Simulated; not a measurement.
HfN (rock salt), relaxed with PBEsol (plane waves, PAW): a = 4.502 Å, b = 4.502 Å, c = 4.502 Å, α = 90.00°, β = 90.00°, γ = 90.00°.

```
Item                                  Value
------------------------------------  -----
ΔH_f (eV/atom)                        -1.87
B₀ by P(V) fit (GPa)                    284
K_Hill (GPa)                            284
G_Hill (GPa)                            167
highest Γ mode, no LO–TO term (cm⁻¹)    502
Θ_D (K)                                 507
```

**Question.** The same phase is relaxed and computed with r²SCAN in the same code. What are the cell and these values now?

**Answer.** a = 4.526 Å, b = 4.526 Å, c = 4.526 Å, α = 90.00°, β = 90.00°, γ = 90.00°.

- ΔH_f (eV/atom) = -1.87
- B₀ by P(V) fit (GPa) = 282
- K_Hill (GPa) = 282
- G_Hill (GPa) = 166
- highest Γ mode, no LO–TO term (cm⁻¹) = 492
- Θ_D (K) = 506

All cells were relaxed under the symmetry of their starts (and spin orders); stability against distortions was not tested throughout. Named crystals with no word on spin ran without spin polarisation. Spin–orbit coupling is left out wherever it is not named.

Potentials: the earlier of the program's two PAW sets. The files were generated under PBE; for other functionals the program regenerates the frozen cores, and for LDA and PBEsol the local potential too.

The program is a plane-wave DFT code.

Formation energies count from the lowest solids of the elements computed at the same level, not from gases.
